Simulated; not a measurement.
# Formation energy of AcSe (PtS-type structure)

Level of theory: DFT, PBEsol, scalar-relativistic, no spin polarisation; plane waves to 600 eV with PAW datasets, Γ-centred 8×8×4 mesh, 0.05 eV Gaussian smearing. The datasets are the program's generated set soft_2.

The structure was built from a prototype; whether the compound forms in it isn't claimed.

It takes space group P4_2/mmc (No. 131, tetragonal). Conventional cell: a = 4.602 Å, b = 4.602 Å, c = 7.835 Å, α = 90.00°, β = 90.00°, γ = 90.00°. Ac (site symmetry mmm) is surrounded by 4 Se at 3.02 Å. Around Se (site symmetry -4m2) lie 4 Ac at 3.02 Å. (Shells end 15 % past the nearest neighbour.)

The elements were computed in their standard states with the same datasets, cutoff and functional (metals past bismuth relaxed, though not below 94.5 % of their measured volumes, the rest of the way estimated from pressure and bulk modulus). Total energies depend on the potentials used, so only differences within one code and one set of settings carry meaning.

Energy of the relaxed cell (4 atoms, smearing extrapolated to zero): -42570.693 eV. Elements, in eV/atom: Ac -15858.377, Se -5424.208.

Problem. What is the formation energy?

Solution. [-42570.693 − (2 × -15858.377 + 2 × -5424.208)] / 4 = -1.38 eV/atom, or -133 kJ per mole of atoms.

The value is for 0 K, without zero-point energy. Uncorrected semilocal values for oxides, chalcogenides and halides often miss by tenths of an eV an atom. A negative value shows stability against the elements alone, not against other compounds or structures.

A formal count (Ac³⁺, Se²⁻) leaves 1 electron a formula unit beyond the anions' closed shells. It goes into the bands above the anion p states, which fits the metal found.

For elements this heavy, spin–orbit coupling would shift levels and gaps; it isn't included here.
